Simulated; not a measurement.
SbTeI:
```
CELL_PARAMETERS angstrom
      6.99117     2.13187     0.00000
     -6.99117     2.13187     0.00000
     -5.97418     0.00000     7.30098
ATOMIC_POSITIONS crystal
  Sb 0.13168 0.86832 0.75674
  Sb 0.86832 0.13168 0.24326
  Te 0.17768 0.82232 0.09578
  Te 0.82232 0.17768 0.90422
  I  0.42048 0.57952 0.63625
  I  0.57952 0.42048 0.36375
```

Relaxed with r²SCAN+D4. Special points in fractions of this cell's reciprocal vectors: Γ (0.000, 0.000, 0.000); C (0.289, 0.289, 0.000); C2 (-0.289, 0.711, 0.000); Y2 (-0.500, 0.500, 0.000); M2 (-0.500, 0.500, 0.500); D (-0.252, 0.748, 0.500); D2 (0.252, 0.252, 0.500); A (0.000, 0.000, 0.500); L2 (0.000, 0.500, 0.500); V2 (0.000, 0.500, 0.000).

### Question
List the band energies nearest the valence-band maximum at these points for r²SCAN+D4 (plane waves, PAW).

### Answer
In eV from the valence-band maximum; about four levels below and three above (degenerate sets whole), none deeper than 8.9 eV; points with the same levels are listed once.

```json
[
 {"k": "Γ", "below": "-1.03 -0.96 -0.96 -0.08", "above": "1.95 2.11 2.17"},
 {"k": "C", "below": "-1.61 -1.41 -1.25 -1.21", "above": "2.06 2.36 2.77"},
 {"k": "Y2", "below": "-0.96 -0.94 -0.72 -0.71", "above": "1.37 1.82 2.19"},
 {"k": "M2", "below": "-0.90 -0.74 -0.42 -0.28", "above": "1.14 1.91 2.12"},
 {"k": "D", "below": "-1.40 -1.36 -1.01 -0.88", "above": "2.04 2.17 2.56"},
 {"k": "A", "below": "-1.01 -0.75 -0.62 -0.42", "above": "0.96 1.81 2.08"},
 {"k": "L2", "below": "-1.78 -1.33 -1.29 -0.78", "above": "2.23 2.50 2.87"},
 {"k": "V2", "below": "-1.33 -1.32 -0.81 -0.80", "above": "1.93 2.27 2.36"}
]
```

Space group C2/m. The first step of the workflow began from a Materials Project structure, measured or hypothetical; the Crystallography Open Database files this formula in space group No. 12, but the cells were not matched. Whether it is the stable phase at ambient conditions was not checked. The cell was relaxed with r²SCAN+D4 under the symmetry of its start; whether a distortion lowers the energy is not shown. Spin–orbit coupling is left out wherever it is not named.

Potentials: the later of the program's two PAW sets.
